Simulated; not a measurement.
A run. Input:

Input:
```yaml
crystal:
  lattice:
    - [2.7007742826, 0.0, 0.0]
    - [0.0, 3.2599455157, 0.0]
    - [-1.341602573, 0.0, 3.9290773671]
  atoms:
    - { symbol: Ga, position: [0.8617751829, 0.25, 0.2328252171] }
    - { symbol: Ga, position: [0.1382248171, 0.75, 0.7671747829] }
kpoints:
  mp_grid: { grid: [16, 13, 10] }
hamiltonian:
  xc: lda
  pseudopotentials: { paw: { folder: ./paw }, kind: paw }
scf:
  occupations: { method: fermi_dirac, width: 0.1 }
phonons:
  method: dfpt
  response_accuracy: low
  eigenvectors: true
  rigid_motions: translations
```

Output (shortened):

```
Pseudopotential: Ga, paw, valence charge 13
Functional definition: SPW92
Crystal: 2 atoms, lattice volume = 34.593 Å³
Basis set: ecut = 420 eV, 667 PW (Γ), exchange–correlation on 40×48×60 points (8 copies of the dense FFT grid, shifted against one another)
Bands: 17, of which v1, the nominal top of the filled ones, is band 13 counted from 1 (12 counted from 0)
Symmetry: 4 space group operations
k-points: 574 of 2080 (irreducible under 2 space group operations, time reversal used)
SCF iter   1: F=—  HF=-7413.965439 eV  |F-HF|=—  |Δ(HF+E_count)|=         —  Δρ=2.36e-2  dr2=1.46e-1  ethr=3.10e-3  ⟨swp⟩=5.1  Hψ=42778  notcnv=0
preconditioner: auto → Kerker (q_TF=auto, 2.601 Å⁻¹)
SCF iter   2: F=—  HF=-7413.930340 eV  |F-HF|=—  |Δ(HF+E_count)|=   3.51e-2  Δρ=1.63e-2  dr2=4.24e-2  ethr=5.62e-4  ⟨swp⟩=2.1  Hψ=22929  notcnv=0  defer=11
SCF iter   3: F=—  HF=-7413.933755 eV  |F-HF|=—  |Δ(HF+E_count)|=   3.41e-3  Δρ=7.37e-3  dr2=1.18e-2  ethr=1.63e-4  ⟨swp⟩=2.0  Hψ=14357  notcnv=0  defer=11
SCF iter   4: F=—  HF=-7413.933576 eV  |F-HF|=—  |Δ(HF+E_count)|=   1.78e-4  Δρ=1.17e-3  dr2=2.85e-4  ethr=4.54e-5  ⟨swp⟩=2.0  Hψ=19484  notcnv=0  defer=11
SCF iter   5: F=—  HF=-7413.933528 eV  |F-HF|=—  |Δ(HF+E_count)|=   4.84e-5  Δρ=1.93e-4  dr2=8.36e-6  ethr=1.10e-6  ⟨swp⟩=2.5  Hψ=17525  notcnv=0  defer=9
SCF iter   6: F=—  HF=-7413.933533 eV  |F-HF|=—  |Δ(HF+E_count)|=   5.14e-6  Δρ=7.54e-5  dr2=2.32e-6  ethr=3.21e-8  ⟨swp⟩=2.6  Hψ=17451  notcnv=0  defer=9
SCF iter   7: F=—  HF=-7413.933533 eV  |F-HF|=—  |Δ(HF+E_count)|=   3.18e-7  Δρ=1.36e-5  dr2=8.82e-8  ethr=8.94e-9  ⟨swp⟩=2.0  Hψ=11177  notcnv=0  defer=9
SCF iter   8: F=—  HF=-7413.933533 eV  |F-HF|=—  |Δ(HF+E_count)|=   1.08e-8  Δρ=4.50e-6  dr2=8.08e-9  ethr=3.39e-10  ⟨swp⟩=2.5  Hψ=17217  notcnv=0  defer=9
SCF iter  10: F=-7413.933533 eV  HF=-7413.933533 eV  |F-HF|=9.09e-13  |Δ(HF+E_count)|=  9.09e-12  Δρ=9.55e-8  dr2=2.22e-12  ethr=1.00e-12  ⟨swp⟩=5.8  Hψ=45666  notcnv=0
SCF 1 converged in 10 iterations: F = -7413.933533 eV  dr2 = 2.22e-12
DFPT response loops at Γ: preconditioner auto → Kerker (q_TF=auto, 2.601 Å⁻¹) (partly filled bands, converged f_vac=0.000) …
SCF converged after 10 iterations
Free energy (F): -7413.933533 eV
Harris-Foulkes:  -7413.933533 eV  (|F-HF|=9.09e-13)
Internal energy: -7413.911798 eV  (E = F + TS)
E sigma→0 (E₀):  -7413.922666 eV
Entropy (-TS):   -0.021735 eV (-10.867 meV/atom)
Fermi energy:    10.573710 eV
--- Per-component energies (eV) ---
  E_band       = -55.641353
  E_kinetic    = 225.210837
  E_local      = -2451.953050  (includes V_loc(G=0)·N_el)
  E_nonlocal   = -189.855257
  E_hartree    = 1638.432532
  E_xc         = -128.335083
  E_vxc        = -115.392811  (∫ρ·V_xc dr)
  E_paw        = -3820.304749  (= ΣΔE_a)
  E_vpaw       = -800.515624  (= ΣTr[D̂ρ^β])
  E_aug_tail   = -0.000491  (compensation charges beyond the density's cutoff)
  E_ewald      = -2690.563500
  E_core_change = 3.456963  (= ΣΔE_core)
  E_smearing   = -0.021735  (= −TS)
  E_closure    = 0.000000  (closes the sum)
  Σ components = -7413.933533   (vs F -7413.933533, Δ=0.00e0)
  [band-id]    e_kinetic+e_local+e_nonlocal+2·e_hartree+e_vxc+e_vpaw+e_augmentation_tail = -55.641332   (vs E_band -55.641353, Δ=2.17e-5)
--- Band table (eV; the first three rows and the last of 574) ---
  k-point 0: bands = ["-4.8045", "-4.7967", "-4.7424", "-4.7412", "-4.4110", "-4.4081", "-4.3590", "-4.3507", "-4.3470", "-4.1925", "-1.2773", "8.2842", "9.0245", "12.0832", "16.1059", "20.5199", "21.1998"]
  k-point 1: bands = ["-4.8117", "-4.7838", "-4.7587", "-4.7055", "-4.4292", "-4.4158", "-4.3549", "-4.3430", "-4.3397", "-4.2090", "-1.1798", "6.8025", "10.6237", "12.1987", "16.2516", "19.9848", "20.3618"]
  k-point 2: bands = ["-4.8365", "-4.7460", "-4.7372", "-4.6681", "-4.4569", "-4.4307", "-4.3791", "-4.3281", "-4.3090", "-4.2561", "-0.8865", "5.1631", "12.5417", "12.5623", "16.7387", "18.9089", "19.3046"]
  k-point 573: bands = ["-4.7612", "-4.7321", "-4.7013", "-4.6881", "-4.4541", "-4.4271", "-4.3839", "-4.3686", "-4.2214", "-4.2121", "7.1538", "8.0368", "8.4454", "9.2768", "12.3835", "12.7759", "15.0995"]
--- Phonons (Γ-DFPT): 3 representative perturbations + reference, on 574 of 2080 k-points (Σ response iterations 9) ---
  ASR residual: 1.295e-4 → 0.000e0 eV/Å²; symmetrization residual: 4.386e-6 eV/Å²
  ASR residual per site (eV/Å²): 1.29e-4 1.29e-4
  Γ frequencies (cm⁻¹): 0.00 0.00 0.00 47.50 123.69 196.35
  non-analytic LO–TO correction: not included (Born effective charges unavailable; polar crystals: no LO–TO splitting at Γ)
```

Cost: around 70 core-seconds (rough) on shared cores.

Space group P2_1/m. The first step of the workflow began from a Materials Project structure, measured or hypothetical; the Crystallography Open Database files this formula in space group No. 63, but the cells were not matched. It is not the phase usual at ambient conditions (space group No. 64). The cell lies within 0.08 Å of space group Cmcm, so the lower symmetry may be a remainder of the relaxation. The LDA relaxation kept the symmetry of its start; of distortions, only those at the zone centre were tested. As this level gives no gap, phonon frequencies hold no LO–TO term and depend on the k-mesh and smearing (Fermi–Dirac, 0.1 eV here). Scalar-relativistic: spin–orbit coupling is off unless named, which matters more the heavier the elements.

Potentials: the earlier of the program's two PAW sets. The files were generated under PBE; for other functionals the program regenerates the frozen cores, and for LDA and PBEsol the local potential too.

The program is a plane-wave DFT code.
